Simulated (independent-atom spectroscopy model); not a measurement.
X-ray reflectivity of ZnO / Bi₂Se₃ / Co / GaAs

Calculated: specular X-ray reflectivity by Parratt recursion with Névot-Croce roughness and Henke factors; no beam divergence or background; θ is the grazing angle of incidence, not 2θ. Photon energy 8047.8 eV; layers from the top.

| layer | density (g/cm³) | thickness (nm) | roughness of its top (nm) |
| --- | --- | --- | --- |
| ZnO | 5.45 | 13.6 | 0.84 |
| Bi₂Se₃ | 6.04 | 2.07 | 0.55 |
| Co | 8.28 | 6.48 | 0.69 |
| GaAs | 5.32 | substrate | 0.19 |

| θ (°) | log₁₀ R |
| --- | --- |
| 0.09 | -0.01 |
| 0.13 | -0.01 |
| 0.17 | -0.01 |
| 0.21 | -0.02 |
| 0.25 | -0.02 |
| 0.29 | -0.04 |
| 0.33 | -0.16 |
| 0.37 | -1.17 |
| 0.41 | -1.07 |
| 0.45 | -0.93 |
| 0.49 | -1.37 |
| 0.53 | -2.99 |
| 0.57 | -2.11 |
| 0.61 | -1.85 |
| 0.65 | -2.09 |
| 0.69 | -2.79 |
| 0.73 | -3.27 |
| 0.77 | -2.87 |
| 0.81 | -3.02 |
| 0.85 | -3.68 |
| 0.89 | -3.39 |
| 0.93 | -3.00 |
| 0.97 | -3.01 |
| 1.01 | -3.40 |
| 1.05 | -4.35 |
| 1.09 | -3.69 |
| 1.13 | -3.32 |
| 1.17 | -3.34 |
| 1.21 | -3.67 |
| 1.25 | -4.48 |
| 1.29 | -4.61 |
| 1.33 | -4.14 |
| 1.37 | -4.20 |
| 1.41 | -4.77 |
| 1.45 | -6.09 |
| 1.49 | -4.62 |
| 1.53 | -4.38 |
| 1.57 | -4.49 |
| 1.61 | -4.79 |
| 1.65 | -4.75 |

The reflectivity stays below one half from 0.37° on. Away from its ends the grid shows 8 minima deeper than 0.02 in log₁₀ R, and log₁₀ R is -4.8 at 1.65°.
